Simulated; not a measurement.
ScTi3C (anti-perovskite, Pm-3m), DFT-r²SCAN with PAW potentials, all energies at zero smearing, with the estimated change up to a 700 eV cutoff added, with one set of potentials and settings (totals compare only within such a set). Cell of 5 atoms (1 Sc, 3 Ti, 1 C): -9906.749 eV.

```tsv
element	reference phase	E (eV/atom)
Sc	P6_3/mmc, 2 atoms in the cell	-2140.5631
Ti	P6/mmm, 3 atoms in the cell	-2504.3941
C	P6_3/mmc, 4 atoms in the cell	-251.6688
```

Formation energy per atom, worked out: (-9906.749 − 1×(-2140.5631) − 3×(-2504.3941) − 1×(-251.6688))/5 = -0.267 eV/atom (-26 kJ per mol of atoms), at 0 K, without zero-point energy or fitted corrections.

The start of the workflow was typed in or built on a structure type; neither database checked (COD, Materials Project) lists it. Whether it is the stable phase at ambient conditions was not checked. Symmetry was held in the r²SCAN relaxation; its stability against distortions is not shown here. No spin polarisation was allowed. The references are the lowest solids computed at this level, not always the standard phases.

Potentials: the earlier of the program's two PAW sets. The files were generated under PBE; for other functionals the program regenerates the frozen cores, and for LDA and PBEsol the local potential too.
